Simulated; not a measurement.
Ca3SnH2 in space group Cmcm (No. 63; Ca on 4c, Ca on 8g, Sn on 4c, H on 8e) at seven volumes, r²SCAN in a plane-wave PAW code, shape and atoms relaxed at each. One row is withheld.

```tsv
V (Å³/atom)	P (GPa)	gap on the k-mesh (eV)
19.963	4.26	0.34
20.621	2.63	0.36
21.279	?	?
21.937	0.00	0.39
22.595	-1.06	0.40
23.253	-1.96	0.42
23.911	-2.73	0.43
```

Fit the shown pressures and predict the withheld one.

P = (3/2)B₀(x^(7/2) − x^(5/2))[1 + (3/4)(B′ − 4)(x − 1)] with x = (V₀/V)^(2/3). Least squares on the six rows gives V₀ = 21.935 Å³/atom, B₀ = 37.6 GPa, B′ = 3.94. At V = 21.279, x = 1.0204 and P = 1.21 GPa. The run itself gave 1.22 GPa.

Do the same for the gap.

A parabola in y = ln(V/V₀) gives E_g = 0.39 + (0.5)y + (0)y² eV; at y = -0.0304 that is 0.37 eV. The run gave 0.38 eV.

The first step of the workflow began from a Materials Project structure, measured or hypothetical; the Crystallography Open Database files this formula in space group No. 63, but the cells were not matched. Whether it is the stable phase at ambient conditions was not checked. The cell was relaxed with r²SCAN under the symmetry of its start; whether a distortion lowers the energy is not shown. Spin–orbit coupling is left out wherever it is not named.

Potentials: the later of the program's two PAW sets.
